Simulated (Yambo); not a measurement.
A free-standing GaS monolayer (symmetry P-6m2, slab cell 18.2 Å high), G0W0@PBE in Yambo with this input:

```
rim_cut
gw0
dyson
el_el_corr
HF_and_locXC
ppa
em1d
rim_w
RandQpts= 1000000
RandGvec= 2 Ry
CUTGeo= "slab z"
EXXRLvcs= 114 Ry
VXCRLvcs= 456 Ry
Chimod= "HARTREE"
% BndsRnXp
 9 | 196 |
%
NGsBlkXp= 8 Ry
% LongDrXp
 1.0 | 1.0 | 0.0 |
%
RandGvecW= 1000 mRy
PPAPntXp= 27.2114 eV
% GbndRnge
 1 | 196 |
%
GTermKind= "BG"
DysSolver= "n"
ExtendOut
```

On a 6×6×1 mesh, with wavefunctions cut at 114 Ry, the gap ((0, 0.167) → M) is 4.034 eV and the valence edge shifts by -0.973 eV.

### Question
What happens with this change: 5 Ry block?

### Answer
The gap falls by 0.042 eV, to 3.992 eV; the shift of the valence edge becomes -0.912 eV. Neither run is shown to be the converged limit.

Spin-orbit coupling is not included.

Geometry relaxed with PBEsol; primitive cell a = b = 3.5702 Å, c = 18.2000 Å, α = β = 90.00°, γ = 120.00°.

A shift is the quasiparticle energy of the state minus its PBE energy.

The potentials are those of PseudoDojo's stringent table.
